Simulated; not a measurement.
Consider the following.

TiC (rock salt, space group No. 225), a = b = c = 4.3326 Å, α = β = γ = 90.00°; the cell used has 2 atoms.

This is the PBE-relaxed structure.

Problem. All from DFT-PBE with PAW potentials, unless another level is named. Estimate the electronic character.

Solution. metallic (no gap).

Problem. And the formation energy from the elements (no fitted shifts)?

Solution. -0.83 eV/atom.

Problem. And the density of states at the Fermi level?

Solution. 0.14 states/eV per atom (mean over ±0.08 eV).

Space group Fm-3m (rock salt). The cell was relaxed with PBE under the symmetry of its start. The run is not spin-polarised. The references are the lowest solids computed at this level, not always the standard phases.

Potentials: the earlier of the program's two PAW sets.
